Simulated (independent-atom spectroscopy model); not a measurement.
**HoCrO₃: photoelectron survey**

Material: HoCrO₃, density 8.114 g/cm³ (from a DFT-relaxed cell). Simulated without chemical shifts from Dirac-Slater cross sections, dipole angular factors and TPP-2M paths; analyser transmission is flat. The TPP-2M gap parameter is set to 0, which shortens the paths if the solid is an insulator. At this photon energy non-dipole terms are ignored and TPP-2M is extrapolated. Listed are full shells bound by more than 14 eV, with kinetic energy above 150 eV and area above 1 % of the strongest (a doublet is listed only if both partners pass the cuts on binding and kinetic energy, and then whole if its stronger partner passes 1 %); Auger lines and the 2s levels of N, O and F are left out, and shallow levels are bands in real solids.

Conditions: photon energy 9251.7 eV, 54.7° between source and analyser.

Peaks as binding energy (eV) (assignment, relative intensity): 24.1 (Ho 5p3/2, 2.2), 30.8 (Ho 5p1/2, 1.4), 49.3 (Ho 5s, 1.9), 74.1 (Cr 3s, 1.7), 160.0 (Ho 4d, 13.2), 308.2 (Ho 4p3/2, 17.3), 343.5 (Ho 4p1/2, 10.3), 432.4 (Ho 4s, 10.8), 532.0 (O 1s, 6.8), 574.1 (Cr 2p3/2, 3.9), 583.8 (Cr 2p1/2, 2.1), 696.0 (Cr 2s, 11.8), 1351.0 (Ho 3d5/2, 34.9), 1392.0 (Ho 3d3/2, 26.1), 1741.0 (Ho 3p3/2, 69.4), 1923.0 (Ho 3p1/2, 40.1), 2128.0 (Ho 3s, 36.5), 5989.0 (Cr 1s, 74.1), 8071.0 (Ho 2p3/2, 100.0), 8918.0 (Ho 2p1/2, 24.7).

Q: How do the shares of the listed intensity compare with the atomic fractions?

A: Ho: 79.5 % of the intensity, 20.0 % of the atoms; Cr: 19.1 % of the intensity, 20.0 % of the atoms; O: 1.4 % of the intensity, 60.0 % of the atoms. Subshell cross sections and mean free paths differ from peak to peak.
